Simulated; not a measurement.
## Two states of FeO$_{2}$

```xyz
6
Lattice="4.6022 0.0000 0.0000 0.0000 4.6022 0.0000 0.0000 0.0000 3.0253" Properties=species:S:1:pos:R:3 pbc="T T T"
Fe    0.0000    0.0000    0.0000
Fe    2.3011    2.3011    1.5126
O     1.3991    1.3991    0.0000
O     3.2031    3.2031    0.0000
O     3.7002    0.9020    1.5126
O     0.9020    3.7002    1.5126
```

Level: PBEsol, with U_eff = 5.85 eV on Fe d (all-electron-ortho-atomic projectors); 420 eV; 5×5×8 Γ-centred mesh; fermi-dirac occupations (width 0.1 eV); the program, fixed geometry.

State A: Fe1 up, Fe2 down (collinear spin). State B: Fe1 up, Fe2 up (collinear spin).

Compare the two self-consistent states.

State B is lower by 32.1 meV an atom at zero smearing; in free energy at this smearing B lies -25.5 meV an atom from A.

```
state  free energy (meV/atom)  largest moment in a small sphere (μB)  net moment (μB/cell)  gap on mesh (eV)  pressure (GPa)  largest force (eV/Å)
    A                    25.5                                   3.70                  0.00             metal            -6.4                  0.36
    B                     0.0                                   3.73                  8.14             metal            -8.8                  0.48
```

Origin: a known structure type with other elements, at an estimated volume, so it need not be a known compound. Caveats: another magnetic order, which this cell may not hold, can open a gap.

Run times: of two timed runs behind this (inputs of 6 atoms), the shorter took 55 s of wall time and the longer 57 s, on one thread (processor not recorded). The program was a development build.
